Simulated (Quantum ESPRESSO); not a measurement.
Field gradients of Ba$_{2}$CaMoO$_{6}$ from a PBE PAW density (pw.x of a modified build of Quantum ESPRESSO, JTH datasets) with the all-electron reconstruction of Petrilli and co-workers, 22.5 Ha, k-mesh 5×5×5 through Γ:

```
CELL_PARAMETERS angstrom
      0.00000     4.29282     4.16531
      4.29282     0.00000     4.16531
      4.29282     4.29282     0.00000
ATOMIC_POSITIONS crystal
  Ba 0.75000 0.75000 0.75000
  Ba 0.25000 0.25000 0.25000
  Ca 0.00000 0.00000 0.00000
  Mo 0.50000 0.50000 0.50000
  O  0.72994 0.72994 0.27006
  O  0.27006 0.27006 0.72994
  O  0.27282 0.72718 0.72718
  O  0.72718 0.27282 0.27282
  O  0.72718 0.27282 0.72718
  O  0.27282 0.72718 0.27282
```
The cell was made here from a computed Materials Project entry: strained by -2 % along the cube axis and by +1 % across it, atoms relaxed (PBE without dispersion, pw.x of Quantum ESPRESSO, symmetry kept). The parent is Ba2CaMoO6 in Fm-3m; whether this form has been observed was not checked. Stability against distortions was not tested. The run has no spin polarisation.

Vzz is the sum of three terms, each taken along its main axis: the smooth valence density, the ions (nucleus and frozen core) with the augmentation charges of all other spheres, and the all-electron minus smooth density in the atom's own sphere. The split hangs on the datasets.  Cores are frozen. Against all-electron runs on small test molecules, this scheme's |Vzz| missed by +6 % on Mo, −2 to +6 % on O. Ca had no test against all-electron runs.

```csv
site,smooth valence density,ions and other spheres,own sphere,Vzz (a.u.)
Ca (atom 3),-0.038,0.036,?,?
Mo (atom 4),-0.026,0.025,?,?
"O1 (atoms 5, 6)",-0.507,0.494,?,?
"O2 (atoms 7, 8, 9, 10)",0.222,-0.216,?,?
```

Task: Some entries are withheld; supply them.

Result: 
- Ca (atom 3), own sphere: -0.236
- Ca (atom 3), Vzz (a.u.): -0.237
- Mo (atom 4), own sphere: -0.546
- Mo (atom 4), Vzz (a.u.): -0.547
- O1 (atoms 5, 6), own sphere: -0.116
- O1 (atoms 5, 6), Vzz (a.u.): -0.129
- O2 (atoms 7, 8, 9, 10), own sphere: 0.045
- O2 (atoms 7, 8, 9, 10), Vzz (a.u.): 0.052
